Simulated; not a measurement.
**Stress against strain in Bi2Te3**

```
CELL_PARAMETERS angstrom
2.19300 1.26613 10.16567
-2.19300 1.26613 10.16567
0.00000 -2.53226 10.16567
ATOMIC_POSITIONS crystal
Bi 0.40000 0.40000 0.40000
Bi 0.60000 0.60000 0.60000
Te 0.00000 0.00000 0.00000
Te 0.20950 0.20950 0.20950
Te 0.79050 0.79050 0.79050
```

Atoms are numbered in the order listed.

Conventional cell: a = 4.386 Å, b = 4.386 Å, c = 30.497 Å, α = 90.00°, β = 90.00°, γ = 120.00°. Around Bi (atom 1) lie 6 Te at 3.07 to 3.25 Å. Te (atom 3) is surrounded by 6 Bi at 3.25 Å. Around Te (atom 4) lie 3 Bi at 3.07 Å.

The cell is COD entry 9011962, as deposited and not checked against the literature; nothing was relaxed.

Spin–orbit coupling is left out, though it moves levels of the heavy atoms by tenths of an eV or more.

Computed with an electronic-structure code, DFT, PBEsol, all-electron LAPW, scalar-relativistic.

Settings: a Γ-centred 7×7×7 k mesh, Fermi–Dirac smearing of 0.08 eV, basis error target 1 meV/atom, no spin polarisation.

The strain is applied along the Cartesian axes of the cell as listed (the other components stay zero). Fractional coordinates are held (clamped ions).

σ is the change of stress from the unstrained cell, whose pressure is -0.58 GPa (positive in compression); in σ tension is positive, so slopes are stress–strain coefficients at that pressure.

Only quantities that a quadratic follows smoothly over the whole series are listed; rougher ones are left out.

| εxx = εyy | σzz (GPa) | σxx (GPa) |
| --- | --- | --- |
| -0.0300 | -2.91 | -3.72 |
| -0.0100 | -0.86 | -1.13 |
| 0.0000 | 0.00 | 0.00 |
| 0.0100 | 0.77 | 1.03 |
| 0.0200 | 1.45 | 1.97 |
| 0.0300 | 2.06 | 2.82 |

(1) Fit the series and read off the stiffness at zero strain.

(2) One run, at εxx = εyy = -0.0200, is withheld. Predict its row.

Answers

(1) Least-squares fits y = p0 + p1 x + p2 x² to the rows give σzz (GPa): p1 = 82.6, p2 = -470; σxx (GPa): p1 = 109, p2 = -500. So C13 + C23 = 83 GPa and C11 + C12 = 109 GPa, for these axes.

(2) The fits give -1.84, -2.38; the run gave -1.83, -2.37.

Time and hardware: 7 timed runs behind this (inputs of 5 atoms) took 76 s to 2.5 min of wall time each (median 84 s), on 2 threads of Arm Neoverse V1 or Arm Neoverse V2. Launch command: `dft run input.yaml --threads 2 --pin off --max-ram 8192MiB --backend cpu --events-out ev --progress --plain --runs-dir out`. The hosts were shared, and the program was a development build.
